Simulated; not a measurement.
The relaxed structure here is a generated cell of Zr: the first start was made by placing the elements on the sites of a structure type, and the end was not matched to a known phase here, so it may be hypothetical. Known forms of Zr include space group No. 194.

One stationary structure of Zr. Method: r2SCAN (plane waves to 500 eV, PAW, scalar-relativistic).

```xyz
1
Lattice="-1.8928 1.8928 1.6033 1.8928 -1.8928 1.6033 1.8928 1.8928 -1.6033" Properties=species:S:1:pos:R:3 pbc="T T T"
Zr     0.0000     0.0000     1.6033
```

Determine the symmetry and give the standard cell with its independent sites.

Space group I4/mmm (No. 139); a = 3.786 Å, b = 3.786 Å, c = 3.207 Å, α = 90.00°, β = 90.00°, γ = 90.00°

```json
[
 {"atom": "Zr", "site": "2b", "symmetry": "4/mmm", "x": "0.0000", "y": "0.0000", "z": "0.5000"}
]
```

This is the AFLOW prototype A_tI2_139_a (A_a).

Give the shortest distances between elements (the closest pairs, up to four, under 3.6 Å).

Zr–Zr 3.12 Å.

```yaml
volume_per_atom: 22.98 Å³
band_gap: no gap (metallic)
Density of states at the Fermi level: about 1.6 states/eV/atom (0.05 eV Fermi–Dirac broadening, 19×19×19 k-mesh)
```

No spin polarisation in the result.

The run could not lose the symmetry of its start, so the end can be a saddle point.

It was reached from a disturbed copy of a Pm-3m (No. 221) cell (simple cubic type), against which it lies -0.86 eV/atom.
